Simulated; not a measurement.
Phonons of a relaxed structure of Te by density-functional perturbation theory (low response-accuracy setting, no LO–TO term) at Γ and zone-boundary points with q components 0 or ½ of the primitive reciprocal vectors. Method: PBE (plane waves to 420 eV, PAW, scalar-relativistic). Γ-centred k-mesh 10×10×6, Fermi–Dirac smearing 0.05 eV. The values are rounded to 5 cm⁻¹; in metals and narrow-gap cells they move by 10 % and more with mesh and smearing.

```xyz
3
Lattice="4.5207 0.0000 0.0000 -2.2604 3.9151 0.0000 0.0000 0.0000 5.9545" Properties=species:S:1:pos:R:3 pbc="T T T"
Te     1.2121     0.0000     1.9848
Te    -0.6060     1.0497     3.9697
Te     1.6543     2.8654     0.0000
```

Space group P3₁21 (No. 152), AFLOW prototype A_hP3_152_a (A8, as in Se).

Problem. Is this structure dynamically stable at those wavevectors?

Solution. No instability shows at these points (nothing beyond 15i cm⁻¹, the threshold used here). Other wavevectors were not sampled, so this does not prove stability.

Problem. Give the phonon wavenumbers.

Solution. 
```
q              wavenumbers (cm⁻¹; i marks imaginary)
-----------  ---------------------------------------
Γ                 0 (×3), 80 (×2), 85, 110, 130 (×2)
M (½, 0, 0)   40, 45, 50, 70, 85 (×2), 120, 130, 135
A (0, 0, ½)  35, 50 (×2), 70, 85 (×2), 130 (×2), 140
L (½, 0, ½)    40, 45, 55, 65, 75, 80, 115, 120, 140
```

No spin polarisation in the result.
